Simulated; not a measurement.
Phonons of a relaxed structure of ZrC by density-functional perturbation theory (low response-accuracy setting, no LO–TO term) at Γ and zone-boundary points with q components 0 or ½ of the primitive reciprocal vectors. Level of theory: PBE (plane waves to 420 eV, PAW, scalar-relativistic). Γ-centred k-mesh 18×18×18, Fermi–Dirac smearing 0.05 eV. The values are rounded to 5 cm⁻¹; in metals and narrow-gap cells they move by 10 % and more with mesh and smearing.

```
ZrC
1.0
    0.00000     2.35433     2.35433
    2.35433     0.00000     2.35433
    2.35433     2.35433     0.00000
C Zr
1 1
Cartesian
  2.35433   2.35433   2.35433
  0.00000   0.00000   0.00000
```

Space group Fm-3m (No. 225), rock salt type.

Task: Are there soft modes? Where, and how strong?

Result: No instability shows at these points (nothing beyond 15i cm⁻¹, the threshold used here). Other wavevectors were not sampled, so this does not prove stability.

Task: Give the phonon wavenumbers.

Result: 
```json
[
 {"q": "Γ", "wavenumbers (cm⁻¹; i marks imaginary)": "0 (×3), 420 (×3)"},
 {"q": "L (½, 0, 0)", "wavenumbers (cm⁻¹; i marks imaginary)": "180 (×2), 320, 510 (×2), 655"},
 {"q": "X (½, ½, 0)", "wavenumbers (cm⁻¹; i marks imaginary)": "205 (×2), 260, 450 (×2), 530"}
]
```

No spin polarisation in the result.
